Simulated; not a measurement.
# Structure relaxation, Mg$_{2}$Si

The start is a generated cell, Mg2Si placed in the fluorite structure type. Cell shape, volume and atoms are optimised at zero target pressure with PBE (plane waves to 420 eV, PAW, scalar-relativistic). The first steps use a coarse 6×6×6 k-mesh.

Starting cell:
```yaml
crystal:
  lattice:
    - [0.00000, 3.18117, 3.18117]
    - [3.18117, 0.00000, 3.18117]
    - [3.18117, 3.18117, 0.00000]
  atoms:
    - { symbol: Si, position: [0.00000, 0.00000, 0.00000] }
    - { symbol: Mg, position: [0.25000, 0.25000, 0.25000] }
    - { symbol: Mg, position: [0.75000, 0.75000, 0.75000] }
```

Question: By how much does the energy per atom fall from start to end?

Answer: Under 0.01 eV/atom.

Question: How do the shortest distances between atoms change?

Answer: The closest pairs of elements (up to four, under 3.6 Å), start → end: Mg–Si 2.75 → 2.76 Å; Mg–Mg 3.18 → 3.18 Å.

Question: What band gap does the relaxed structure have at this level?

Answer: 0.22 eV, indirect (valence top at Γ, conduction bottom at X) (no spin-orbit coupling).

Question: What does it relax into? Give the structure.

Answer: 
Space group Fm-3m (No. 225); a = b = c = 6.364 Å, α = β = γ = 90.00°

```
atom  site  symmetry       x       y       z
----  ----  --------  ------  ------  ------
Si      4a      m-3m  0.0000  0.0000  0.0000
Mg      8c      -43m  0.2500  0.2500  0.2500
```
(The calculation used a cell of 3 atoms; values per cell refer to that cell.)

The space group stays Fm-3m (No. 225) (the run could not lower it); the end is AFLOW prototype AB2_cF12_225_a_c (C1, as in CaF2), with 3 atoms in the primitive cell. Final values are on a 9×9×9 k-mesh of the relaxed cell. No spin polarisation in the result.

The run could not lose the symmetry of its start; a randomly shaken copy of 3 atoms returns to this structure.

All atoms sit on sites fixed by symmetry, so only the cell could relax.
